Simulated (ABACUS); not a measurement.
A self-consistent single point of WSe2 (P6_3/mmc, 6 atoms in the cell; from Materials Project mp-1821, changed as shown) with ABACUS.

All values come from this method and carry its errors: PBE, numerical atomic orbitals DZP (confined pseudo-atomic orbitals with Gaussian additions; energy shift 0.01 Ry), PseudoDojo 0.5 standard norm-conserving PBE (tails mended) pseudopotentials in ABACUS.

The change in words: lattice vector c scaled by 0.98. Reference geometry (P6_3/mmc):
```yaml
crystal:
  lattice:
    - [3.31993, 0.00000, 0.00000]
    - [-1.65996, 2.87514, 0.00000]
    - [0.00000, 0.00000, 13.73719]
  atoms:
    - { symbol: W, position: [0.66667, 0.33333, 0.75000] }
    - { symbol: W, position: [0.33333, 0.66667, 0.25000] }
    - { symbol: Se, position: [0.33333, 0.66667, 0.87100] }
    - { symbol: Se, position: [0.66667, 0.33333, 0.12900] }
    - { symbol: Se, position: [0.66667, 0.33333, 0.37100] }
    - { symbol: Se, position: [0.33333, 0.66667, 0.62900] }
```

Reference input (self-consistent single point, DFT, PBE, numerical atomic orbitals DZP (confined pseudo-atomic orbitals with Gaussian additions; energy shift 0.01 Ry), PseudoDojo 0.5 standard norm-conserving PBE (tails mended) pseudopotentials): basis = DZP numerical atomic orbitals, energy shift 0.01 Ry; KPT = Gamma 6 6 2 0 0 0; basis_type = lcao; dft_functional = PBE; ecutwfc = 100 Ry; smearing_method = gaussian; smearing_sigma = 0.000734986 Ry; potentials = PseudoDojo 0.5 standard norm-conserving PBE (tails mended); symmetry = 1; symmetry_prec = 1e-05; ks_solver = genelpa; scf_nmax = 100. This run's input differs from it in these lines:

```diff
@@ -36,3 +36,3 @@
   -3.1368792265    5.4332347289    0.0000000000
-   0.0000000000    0.0000000000   25.9595268219
+   0.0000000000    0.0000000000   25.4403359076
 
@@ -44,4 +44,4 @@
 2
-   3.1368823633    1.8110764319   19.4696451165 1 1 1
-  -0.0000031369    3.6221582970    6.4898817055 1 1 1
+   3.1368823633    1.8110764319   19.0802519307 1 1 1
+  -0.0000031369    3.6221582970    6.3600839769 1 1 1
 
@@ -50,6 +50,6 @@
 4
-  -0.0000031369    3.6221582970   22.6107478619 1 1 1
-   3.1368823633    1.8110764319    3.3487789600 1 1 1
-   3.1368823633    1.8110764319    9.6309844509 1 1 1
-  -0.0000031369    3.6221582970   16.3285423710 1 1 1
+  -0.0000031369    3.6221582970   22.1585325755 1 1 1
+   3.1368823633    1.8110764319    3.2818033321 1 1 1
+   3.1368823633    1.8110764319    9.4383646217 1 1 1
+  -0.0000031369    3.6221582970   16.0019712859 1 1 1
 # file: KPT
```

Output (repeated stretches shortened):

```
 SELF-CONSISTENT
 -------------------------------------------

                  longest orb rcut (Bohr) = 7.3
   longest nonlocal projector rcut (Bohr) = 2.06
                     search radius (Bohr) = 18.7

                          real space grid = [ 40, 40, 162 ]
                                 init_chg = atomic

 LCAO ALGORITHM --------------- ION=   1  ELEC=   1--------------------------------

 Density error is 0.0315781580426
 E_KohnSham     -1273.4170574317     -17325.7279114641
 E_Fermi        0.9521242673         12.9543152389

 LCAO ALGORITHM --------------- ION=   1  ELEC=   2--------------------------------

   [... lines left out ...]

   [... 7 blocks of this kind left out ...]

 LCAO ALGORITHM --------------- ION=   1  ELEC=  10--------------------------------

 Density error is 2.18365782607e-07
 E_KohnSham     -1273.4121500688     -17325.6611433667
 E_Fermi        0.9649803684         13.1292314687

 LCAO ALGORITHM --------------- ION=   1  ELEC=  11--------------------------------

 Density error is 6.13632930702e-08
 E_KohnSham     -1273.4121500688     -17325.6611433669
 E_KS(sigma->0) -1273.4121500688     -17325.6611433669
 E_entropy(-TS) -0.0000000000        -0.0000000000
 E_Fermi        0.9649804385         13.1292324215
 charge density convergence is achieved
 final etot is -17325.661143 eV
 EFERMI = 13.129232421 eV

 STATE ENERGY(eV) AND OCCUPATIONS    NSPIN == 1
   [... 53 lines left out ...]

 TOTAL-FORCE (eV/Angstrom)
                        W1         0.0000000000         0.0000000000         0.0000000000
                        W2         0.0000000000         0.0000000000         0.0000000000
                       Se1         0.0000000000         0.0000000000         1.1997438140
                       Se2         0.0000000000         0.0000000000        -1.1997438140
                       Se3         0.0000000000         0.0000000000         1.1997438140
                       Se4         0.0000000000         0.0000000000        -1.1997438140

 TOTAL-STRESS (KBAR)
        37.1162891751         0.0000000003         0.0000000000
         0.0000000003        37.1162819136         0.0000000000
         0.0000000000         0.0000000000        95.5017423117
 TOTAL-PRESSURE: 56.578104 KBAR

 --------------------------------------------
 !FINAL_ETOT_IS -17325.6611433669168036 eV
 --------------------------------------------
```

The run converged in 11 iterations. Against the reference run the free energy rises by 18.8 meV/atom, the pressure goes from 2.49 to 5.66 GPa, the largest force goes from 0.578 to 1.200 eV/Å and the gap on the mesh goes from 1.276 to 1.034 eV.

Spin-orbit coupling is left out, which matters for bands and gaps with elements this heavy. The atom-centred basis is finite, which shifts total energies, pressures, gaps and forces against plane waves. Forces above 1 eV/Å remain at this geometry, of which the finite basis can carry a part. The structure comes from a collection of computed structures, made at another level of theory; the collection holds predicted forms beside known ones.

Cost on one core: roughly 40 core-seconds.

The atomic orbitals were generated for these runs; they are not ABACUS's published sets and were checked against plane waves on a few crystals only.

“Tails mended”: in these copies of the files the far tail of each local potential was reset to the Coulomb form.
